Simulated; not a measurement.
LaN:
Space group P4/nmm, origin choice 1 (No. 129); a = b = 4.4360 Å, c = 3.7186 Å, α = β = γ = 90.00°

| atom | site | symmetry | x | y | z |
|---|---|---|---|---|---|
| La | 2c | 4mm | 0.5000 | 0.0000 | 0.2623 |
| N | 2a | -4m2 | 0.0000 | 0.0000 | 0.0000 |

Relaxed at zero pressure with plane-wave PAW HSE06.

**Question.** The volume is raised by 3 % and shape and atoms relax at that volume. What pressure results, and how do the axes share the change?

**Answer.** -1.2 GPa; a 0.5 %, b 0.5 %, c 2.1 %; the energy rises by 2 meV/atom.

**Question.** The gap sampled on the k-mesh is 2.39 eV before. And after?

**Answer.** 2.47 eV.

**Question.** Give the new structure.

**Answer.** 
Space group P4/nmm, origin choice 1 (No. 129); a = 4.4559 Å, b = 4.4559 Å, c = 3.7958 Å, α = 90.00°, β = 90.00°, γ = 90.00°

```tsv
atom	site	symmetry	x	y	z
La	2c	4mm	0.5000	0.0000	0.2538
N	2a	-4m2	0.0000	0.0000	0.0000
```

The phase is kept; no other phase was compared at this pressure.

The first step of the workflow began from a Materials Project structure, measured or hypothetical; the Crystallography Open Database copy checked does not list it. COD files the formula under space group No. 225. Whether it is the stable phase at ambient conditions was not checked. Symmetry was held in the HSE06 relaxation; whether a distortion lowers the energy is not shown. Spin–orbit coupling is left out wherever it is not named.

Potentials: the later of the program's two PAW sets.
